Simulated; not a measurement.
A run. Input:

Input:
```yaml
crystal:
  lattice:
    - [3.2597717681, 0.0, 0.0]
    - [0.0, 3.2597717681, 0.0]
    - [0.0, 0.0, 3.2597717681]
  atoms:
    - { symbol: Sc, position: [0.5, 0.5, 0.5] }
    - { symbol: Pt, position: [0.0, 0.0, 0.0] }
kpoints:
  mp_grid: { grid: [13, 13, 13] }
  band_path:
    path:
      - [[0.0, 0.0, 0.0], [0.0, 0.5, 0.0], [0.5, 0.5, 0.0], [0.0, 0.0, 0.0], [0.5, 0.5, 0.5], [0.0, 0.5, 0.0]]  # Γ-X-M-Γ-R-X
      - [[0.5, 0.5, 0.5], [0.5, 0.5, 0.0]]  # R-M
    npoints: 18
basis: { xc_grid: 2 }
hamiltonian:
  xc: pbesol
  pseudopotentials: { kind: paw }
scf:
  n_extra_bands: 8
  convergence: { dr2_threshold: 0.0000000001 }
  occupations: { method: gaussian, width: 0.1 }
checkpoint: { write: metal.run }
output:
  forces: true
  stress: true
  eigenvalues: true
  cutoff_correction: 700 eV
  dos:
    e_range: [-15.0, 12.0]
    de: 0.05
    nscf_kmesh: { grid: [19, 19, 19] }
    projected: { site_lists: { cell: [Pt, Sc] } }
```

Output (shortened):

```
Pseudopotential: Sc, paw, valence charge 11
Pseudopotential: Pt, paw, valence charge 18
Functional definition: PBEsol
Crystal: 2 atoms, lattice volume = 34.639 Å³
Basis set: ecut = 420 eV, 691 PW (Γ), exchange–correlation on 48×48×48 points (8 copies of the dense FFT grid, shifted against one another)
Bands: 23, of which v1, the nominal top of the filled ones, is band 15 counted from 1 (14 counted from 0)
Symmetry: 48 space group operations
Space group: Pm-3m (ITA 221), of the structure as read, at distance tolerance 3.3e-5 Å
k-points: 84 of 2197
SCF iter   1: F=—  HF=-14497.611608 eV  |F-HF|=—  |Δ(HF+E_count)|=         —  Δρ=8.01e-3  dr2=2.69e-2  ethr=1.77e-3  ⟨swp⟩=4.6  Hψ=7415  notcnv=0  defer=10
preconditioner: auto → none
SCF iter   2: F=—  HF=-14497.607497 eV  |F-HF|=—  |Δ(HF+E_count)|=   4.11e-3  Δρ=4.59e-3  dr2=9.29e-3  ethr=9.27e-5  ⟨swp⟩=1.3  Hψ=2631  notcnv=0  defer=21
SCF iter   3: F=—  HF=-14497.605222 eV  |F-HF|=—  |Δ(HF+E_count)|=   2.27e-3  Δρ=3.76e-4  dr2=6.86e-5  ethr=3.20e-5  ⟨swp⟩=2.1  Hψ=2286  notcnv=0  defer=21
SCF iter   4: F=—  HF=-14497.605221 eV  |F-HF|=—  |Δ(HF+E_count)|=   8.79e-7  Δρ=3.95e-5  dr2=4.61e-7  ethr=2.37e-7  ⟨swp⟩=2.0  Hψ=2112  notcnv=0  defer=21
SCF iter   5: F=—  HF=-14497.605225 eV  |F-HF|=—  |Δ(HF+E_count)|=   3.11e-6  Δρ=6.64e-6  dr2=1.71e-8  ethr=1.59e-9  ⟨swp⟩=2.5  Hψ=2716  notcnv=0  defer=21
SCF iter   6: F=-14497.605225 eV  HF=-14497.605225 eV  |F-HF|=3.64e-12  |Δ(HF+E_count)|=   2.74e-9  Δρ=5.42e-7  dr2=4.26e-11  ethr=1.00e-12  ⟨swp⟩=6.2  Hψ=8766  notcnv=0
SCF 1 converged in 6 iterations: F = -14497.605225 eV  dr2 = 4.26e-11
NSCF: frozen V_eff on 110 k-points
NSCF: frozen V_eff on 220 k-points
SCF converged after 6 iterations
Free energy (F): -14497.605225 eV
Harris-Foulkes:  -14497.605225 eV  (|F-HF|=3.64e-12)
Internal energy: -14497.597967 eV  (E = F + TS)
E sigma→0 (E₀):  -14497.601596 eV
Entropy (-TS):   -0.007258 eV (-3.629 meV/atom)
Estimated correction to a cutoff of 700 eV: -0.002437 eV
Fermi energy:    17.265140 eV
--- Per-component energies (eV) ---
  E_band       = -330.531990
  E_kinetic    = 901.992504
  E_local      = -2485.082699  (includes V_loc(G=0)·N_el)
  E_nonlocal   = 284.545309
  E_hartree    = 904.741298
  E_xc         = -365.831005
  E_vxc        = -433.779496  (∫ρ·V_xc dr)
  E_paw        = -10248.288338  (= ΣΔE_a)
  E_vpaw       = -407.690435  (= ΣTr[D̂ρ^β])
  E_aug_tail   = 0.000189  (compensation charges beyond the density's cutoff)
  E_ewald      = -3490.091230
  E_core_change = 0.416006  (= ΣΔE_core)
  E_smearing   = -0.007258  (= −TS)
  E_closure    = 0.000000  (closes the sum)
  Σ components = -14497.605225   (vs F -14497.605225, Δ=0.00e0)
  [band-id]    e_kinetic+e_local+e_nonlocal+2·e_hartree+e_vxc+e_vpaw+e_augmentation_tail = -330.532032   (vs E_band -330.531990, Δ=-4.27e-5)
--- Forces (eV/Å), atoms counted from 1 ---
  atom   1  Sc     0.00000000     0.00000000     0.00000000
  atom   2  Pt     0.00000000     0.00000000     0.00000000
  max |Σ_I F_I| component: 0.0 eV/Å
--- Stress (GPa, compression-positive) ---
       -0.000731       0.000000       0.000000
        0.000000      -0.000731       0.000000
        0.000000       0.000000      -0.000731
  P = ⅓ Tr σ = -0.0007 GPa (-0.007 kbar)
--- Band table (eV; the first three rows and the last of 84) ---
  k-point 0: bands = ["-81.4671", "-35.6329", "-35.6329", "-35.6329", "-32.3262", "-10.9441", "-10.9441", "-10.9441", "9.0573", "11.9381", "11.9381", "14.3766", "14.3766", "14.3766", "18.7267", "18.7267", "20.7762", "20.7762", "20.7762", "24.5536", "24.5536", …
  k-point 1: bands = ["-81.4671", "-35.6355", "-35.6327", "-35.6327", "-32.3244", "-10.9591", "-10.9435", "-10.9435", "9.1672", "11.9776", "12.0083", "14.3519", "14.3519", "14.3977", "18.6417", "18.7477", "20.5356", "20.5356", "20.7335", "24.0906", "24.9279", …
  k-point 2: bands = ["-81.4669", "-35.6427", "-35.6322", "-35.6322", "-32.3193", "-11.0004", "-10.9417", "-10.9417", "9.4870", "12.0915", "12.2103", "14.2847", "14.2847", "14.4573", "18.4035", "18.7707", "20.0109", "20.0109", "20.6144", "23.0548", "25.8516", …
  k-point 83: bands = ["-81.4645", "-35.6641", "-35.6640", "-35.6640", "-32.2622", "-11.1347", "-11.1347", "-11.1340", "12.8357", "12.8809", "12.8809", "15.3301", "15.3301", "15.6306", "16.2025", "16.2025", "20.6101", "20.9468", "20.9468", "25.1208", …
```

Cost: around 7 core-seconds (rough) on shared cores.

The workflow started from a Materials Project entry (that database holds measured and hypothetical structures alike); the Crystallography Open Database files this formula in space group No. 221, but the cells were not matched. Its standing as an ambient phase is unchecked. The PBEsol relaxation kept the symmetry of its start; of distortions, only those at the zone centre were tested. The run is not spin-polarised. Spin–orbit coupling is left out wherever it is not named.

Potentials: the later of the program's two PAW sets.

The program is a plane-wave DFT code.
